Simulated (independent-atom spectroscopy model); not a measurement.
Calculated: specular X-ray reflectivity by Parratt recursion with Névot-Croce roughness and Henke factors; no beam divergence or background; θ is the grazing angle of incidence, not 2θ. Photon energy 8047.8 eV (λ = 1.5406 Å).

Q: A film of V lies on Si (density 2.33 g/cm³, roughness 0.11 nm). What thickness, density and surface roughness give this curve?

(θ (°), log₁₀ R): (0.090, -0.02), (0.130, -0.04), (0.170, -0.05), (0.210, -0.07), (0.250, -0.10), (0.290, -0.16), (0.330, -0.36), (0.370, -1.10), (0.410, -1.03), (0.450, -1.78), (0.490, -1.70), (0.530, -1.67), (0.570, -2.38), (0.610, -2.42), (0.650, -2.11), (0.690, -2.49), (0.730, -3.45), (0.770, -2.66), (0.810, -2.62), (0.850, -3.29), (0.890, -3.67), (0.930, -2.99), (0.970, -3.10), (1.010, -4.09), (1.050, -3.84), (1.090, -3.33), (1.130, -3.53), (1.170, -4.88), (1.210, -4.04), (1.250, -3.65), (1.290, -3.91), (1.330, -5.22), (1.370, -4.25), (1.410, -3.95), (1.450, -4.24), (1.490, -5.14), (1.530, -4.46), (1.570, -4.23), (1.610, -4.51), (1.650, -5.08), (1.690, -4.65), (1.730, -4.48), (1.770, -4.73), (1.810, -5.09), (1.850, -4.82), (1.890, -4.70), (1.930, -4.90), (1.970, -5.14), (2.010, -4.98), (2.050, -4.90)

A: The curve was made with thickness 27.3 nm, density 5.65 g/cm³ and roughness 0.79 nm. In a fit the fringe spacing fixes the thickness, the fringe contrast, and the critical angle where the film's is the higher one, the density, and the decay at high angle the roughness. Three successive clear minima on this grid, from 1.65° to 1.97°, give λ/(2Δsin θ) ≈ 28 nm without a refraction correction.
